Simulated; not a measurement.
**TiAl3-type AcIr3**

Method: PBEsol, scalar-relativistic; no spin polarisation; PAW, 600 eV, 10×10×10 k-mesh, Gaussian smearing of 0.05 eV; PAW files: the program's generated set soft_2.

```xyz
4
Lattice="-2.1616 2.1616 4.2395 2.1616 -2.1616 4.2395 2.1616 2.1616 -4.2395" Properties=species:S:1:pos:R:3 pbc="T T T"
Ac    0.0000    0.0000    0.0000
Ir    0.0000    0.0000    4.2395
Ir    0.0000    2.1616    2.1197
Ir    2.1616    0.0000    2.1197
```

The cell came from substitution into a structure type; no database entry of this phase was matched, which doesn't show that none exists.

At this volume the pressure is -12.9 GPa, so the search was stopped short, and this level's equilibrium lies at a smaller volume.

The cell has space group I4/mmm (read at 0.01 Å). In it the stress is -12.86, -12.86, -12.86, 0.00, 0.00, 0.00 GPa and the largest force component 0.000 eV/Å. Each change below starts from this cell, without further relaxation. Stress is in GPa, positive in compression, in the order xx, yy, zz, yz, xz, xy; energies are counted from the cell above and are free energies with the smearing's entropy, which match forces and stress in a metal.

Question: One atom was moved along a Cartesian axis, and these forces appeared. Which atom, and about how far?
```tsv
atom	Fx (eV/Å)	Fy	Fz
Ac1	0.000	0.000	-1.584
Ir2	0.000	0.000	0.025
Ir3	0.000	0.000	0.779
Ir4	0.000	0.000	0.779
```

Answer: Atom 1 (Ac) is moved by 0.20 Å along z; the energy changes by 156.1 meV per cell.

Question: What stress follows from an engineering strain of -2 % in xx, atoms carried along?

Answer: -9.35, -10.60, -11.27, 0.00, 0.00, 0.00 GPa; the energy changes by -110.3 meV per cell.
| atom | Fx (eV/Å) | Fy | Fz |
| --- | --- | --- | --- |
| Ac1 | 0.000 | 0.000 | 0.000 |
| Ir2 | 0.000 | 0.000 | 0.000 |
| Ir3 | 0.000 | 0.000 | -0.116 |
| Ir4 | 0.000 | 0.000 | 0.116 |
The change of the stress over the strain gives a clamped-atom stiffness of about 175 GPa for this component, a secant value that lies under the elastic constant in tension and over it in compression, by several per cent for each per cent of strain.

These numbers lack spin–orbit coupling.

Run times: 3 timed runs behind this (PBEsol single point; inputs of 4 atoms) took 17 to 48 s of wall time each, on 4 threads (processor not recorded). The program was a development build.
